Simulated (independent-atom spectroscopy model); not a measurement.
k-ratios are calculated against notional pure-element standards by Monte Carlo with 8000 tracks; absorption is included, secondary fluorescence is not, and H to Be give no line.

Q: At 15 keV and take-off angle 40° a compound of density 7.267 g/cm³ gives the k-ratios Yb Lα 0.249, Cd Lα 0.337, Sb Lα 0.349. It holds only these elements. What is its simplest formula?

A: The composition follows by iterating the matrix correction: YbCd₂Sb₂, with mass fractions Yb 27.0 %, Cd 35.1 %, Sb 38.0 %. The matrix corrections, mass fraction over k-ratio, are Yb 1.08, Cd 1.04, Sb 1.09; the escaping fractions of the generated X-rays are Yb 0.95, Cd 0.83, Sb 0.82.

Run: 0.43 s of CPU time on 1 thread of Intel(R) Xeon(R) Processor @ 2.60GHz (shared host), peak memory 0.87 GiB. The time includes the standards where they had not yet been cached.
